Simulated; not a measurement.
Level of theory: DFT, PBEsol, scalar-relativistic, no spin polarisation; plane waves to 600 eV with PAW datasets, 8×8×8 k-mesh, Gaussian smearing of 0.05 eV. The datasets are the program's generated set soft_2.

A compound XTe has these computed properties.

```yaml
Space_group: F-43m (No. 216)
Conventional_cell: a = 7.915 Å, b = 7.915 Å, c = 7.915 Å, α = 90.00°, β = 90.00°, γ = 90.00°
Volume: 61.99 Å³/atom
Band_gap: 2.03 eV
Smallest_direct_gap: 2.57 eV
Formation_energy_from_the_elements_0_K_uncorrected: -1.34 eV/atom
Bulk_modulus_Birch–Murnaghan: 18.8 GPa
Pressure_derivative_B0′: 4.2
Shear_modulus_Hill: 1.6 GPa
Young's_modulus: 4.5 GPa
Poisson's_ratio: 0.46
Elastically_stable: barely (least eigenvalue 1.1 GPa), so the shear moduli are uncertain
```

Sites: X on 4a, Te on 4d.

Q: Which element is X?
A. Fr
B. Ra
C. Ac
D. Th

A: B. X is Ra, so the compound is RaTe.

This is a trial structure: the heavier alkaline earths' oxides and chalcogenides take the rock-salt structure.

Semilocal functionals underestimate band gaps, commonly by a third or more. Spin–orbit coupling, which matters for such heavy elements, is left out.

Wall times with 2 atoms in the input, where recorded: PBEsol single point (5 runs), 3.9 to 17 s each; PBEsol elastic-constant run, 87 s. They ran on 4 threads (processor not recorded). Each time covers all that its run computed. The program was a development build.
